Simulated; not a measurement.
TlBr:
```yaml
crystal:
  lattice:
    - [3.99647, 0.00000, 0.00000]
    - [0.00000, 3.99647, 0.00000]
    - [0.00000, 0.00000, 3.99647]
  atoms:
    - { symbol: Tl, position: [0.50000, 0.50000, 0.50000] }
    - { symbol: Br, position: [0.00000, 0.00000, 0.00000] }
```

This is the r²SCAN-relaxed structure.

Q: All from plane-wave PAW r²SCAN, unless another level is named. Predict the electron effective mass.

A: 0.18, 0.25, 0.25 mₑ (principal values).

Q: And the band gap?

A: 2.33 eV (direct).

Q: And the hole effective mass?

A: 0.30, 0.48, 0.48 mₑ (principal values).

Q: Next, the formation energy from the elements (no fitted shifts)?

A: -0.97 eV/atom.

Q: And the valence-band maximum?

A: at X.

Q: Next, the weight of the conduction-edge state by species (Voronoi cells)?

A: Tl 70 %, Br 30 %.

Space group Pm-3m (CsCl type). The cell was relaxed with r²SCAN under the symmetry of its start. The volume moved by -35 % from the start of the relaxation. The references are the lowest solids computed at this level, not always the standard phases. Spin–orbit coupling is left out wherever it is not named.

Potentials: the later of the program's two PAW sets.
